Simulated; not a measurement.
Theory: DFT PBE, scalar-relativistic, plane waves, PAW, and for the lanthanide a 4f-in-core norm-conserving potential. All cells share a 690 eV cutoff and Γ-centred k meshes spaced about 0.3 Å⁻¹ or finer (0.25 for metals, 2π included). No spin polarisation in the final relaxations.

These are static total energies at zero pressure. All come from trial cells, and lower structures may exist.

Problem. Which of these relaxed structures of TmB4 is the lowest in energy?
1.

```
Tm B
1.0
     3.44235    0.00000    0.00000
     0.00000    3.70086    0.00000
     0.00000    0.00000    4.33005
Tm B
1 4
Direct
  0.00000 0.00000 0.50000
  0.50000 0.50000 0.68226
  0.50000 0.50000 0.31774
  0.50000 0.75809 0.00000
  0.50000 0.24191 0.00000
```

2.

```
Tm B
1.0
    -1.66535    1.66535    3.95735
     1.66535   -1.66535    3.95735
     1.66535    1.66535   -3.95735
Tm B
1 4
Direct
  0.00000 0.00000 0.00000
  0.63345 0.63345 0.00000
  0.36655 0.36655 0.00000
  0.25000 0.75000 0.50000
  0.75000 0.25000 0.50000
```

3.

```
Tm B
1.0
     2.27941    1.31602    3.57404
    -2.27941    1.31602    3.57404
     0.00000   -2.63203    3.57404
Tm B
1 4
Direct
  0.22818 0.22818 0.22818
  0.98000 0.98000 0.98000
  0.77704 0.41757 0.77704
  0.77704 0.77704 0.41757
  0.41757 0.77704 0.77704
```

Solution. 1. It has space group Pmmm (No. 47); the next, 3, with space group R3m (No. 160), lies 80 meV/atom higher. Counting B atoms around Tm (those within 1.25 times the shortest such distance or 1.15 times the sum of covalent radii, 1.27 where that leaves under three; a plus sign parts nearer from farther groups), the lowest has Tm 8+8 and the next has Tm 10+3. The lowest and the next both hold B–B nets.

The Pmmm cell has imaginary phonons, to 16i cm⁻¹ on its k mesh, which in a cell without a gap can be an artefact. Without a clear test, and held by symmetry: R3m and I4/mmm. Some structure types and database cells were kept out of the candidates from the start, so a known form may be missing.

The lanthanide is trivalent by construction, without f bands, f moments or other valences.

Time and hardware: 6 of the runs behind this (inputs of 5 to 10 atoms; 1 unconverged or failed) lasted 24 s to 2.8 min of wall time each (median 87 s), on one thread of Intel Xeon Platinum 8375C (Ice Lake). Launch command: `dft run input.yaml --threads 1 --pin off --max-ram 2816MiB --backend cpu --events-out ev --progress --plain --runs-dir out`. The hosts were shared, and the program was a development build.
